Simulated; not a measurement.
GaAgSe₂:
```cif
data_Ag4Ga4Se8
_chemical_formula_sum 'Ag4 Ga4 Se8'
_space_group_name_H-M_alt 'I-42d'
_space_group_IT_number 122
_space_group_name_Hall 'I -4 2bw'
_cell_length_a 5.83667
_cell_length_b 5.83667
_cell_length_c 11.02011
_cell_angle_alpha 90.000
_cell_angle_beta 90.000
_cell_angle_gamma 90.000
loop_
_atom_site_label
_atom_site_type_symbol
_atom_site_symmetry_multiplicity
_atom_site_Wyckoff_symbol
_atom_site_fract_x
_atom_site_fract_y
_atom_site_fract_z
_atom_site_occupancy
Ag1 Ag 4 a 0.00000 0.00000 0.00000 1
Ga1 Ga 4 b 0.00000 0.00000 0.50000 1
Se1 Se 8 d 0.27346 0.25000 0.12500 1
```
(The calculation used a cell of 8 atoms; values per cell refer to that cell.)

Relaxed with LDA.

Problem. Decompose the optical modes at the zone centre into irreducible representations, and say which are infrared and Raman allowed.

Solution. Point group -42m: Γ_opt = A1 + 2A2 + 3B1 + 3B2 + 6E. Infrared: B2, E. Raman: A1, B1, B2, E.

Problem. Assign frequencies (DFPT, DFT-LDA with PAW potentials; without the LO–TO term).

Solution. E 27, B2 58, B1 62, E 82, E 140, B1 159, B2 166, A2 169, E 176, A1 180, A2 200, E 241, B1 241, E 243, B2 244 cm⁻¹.

Subscripts of B labels follow the axes of the standard setting.

The cell was relaxed with LDA under the symmetry of its start. No spin polarisation was allowed.

Potentials: the later of the program's two PAW sets.
